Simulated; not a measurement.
MgS$_{2}$ in space group C2/m (No. 12; Mg on 2d, S on 4i) at seven volumes, PBEsol (plane waves, PAW), shape and atoms relaxed at each. One row is withheld.

```json
[
 {"V (Å³/atom)": "18.301", "P (GPa)": "5.64", "gap on the k-mesh (eV)": "1.12"},
 {"V (Å³/atom)": "18.904", "P (GPa)": "3.46", "gap on the k-mesh (eV)": "1.01"},
 {"V (Å³/atom)": "19.507", "P (GPa)": "1.59", "gap on the k-mesh (eV)": "0.91"},
 {"V (Å³/atom)": "20.110", "P (GPa)": "0.00", "gap on the k-mesh (eV)": "0.83"},
 {"V (Å³/atom)": "20.714", "P (GPa)": "?", "gap on the k-mesh (eV)": "?"},
 {"V (Å³/atom)": "21.317", "P (GPa)": "-2.64", "gap on the k-mesh (eV)": "0.87"},
 {"V (Å³/atom)": "21.920", "P (GPa)": "-3.90", "gap on the k-mesh (eV)": "0.83"}
]
```

Question: Fit the shown pressures and predict the withheld one.

Answer: P = (3/2)B₀(x^(7/2) − x^(5/2))[1 + (3/4)(B′ − 4)(x − 1)] with x = (V₀/V)^(2/3). Least squares on the six rows gives V₀ = 20.104 Å³/atom, B₀ = 51.2 GPa, B′ = 3.30. At V = 20.714, x = 0.9803 and P = -1.46 GPa. The run itself gave -1.17 GPa. Between 20.110 and 20.714 Å³/atom the relaxed cell jumps to another shape, longer along a and shorter along b, in the same space group. The fit thus mixes two branches, and its B₀ and B′ belong to neither.

Question: Do the same for the gap.

Answer: A parabola in y = ln(V/V₀) gives E_g = 0.86 + (-1.4)y + (15)y² eV; at y = 0.0299 that is 0.83 eV. The run gave 0.89 eV, so one smooth curve does not hold: the withheld row lies past the jump in the cell's shape, on the branch of the two largest volumes.

The first step of the workflow began from a Materials Project structure, measured or hypothetical; the Crystallography Open Database copy checked does not list it. Whether it is the stable phase at ambient conditions was not checked. The cell was relaxed with PBEsol under the symmetry of its start; its stability against distortions is not shown here.

Potentials: the later of the program's two PAW sets.
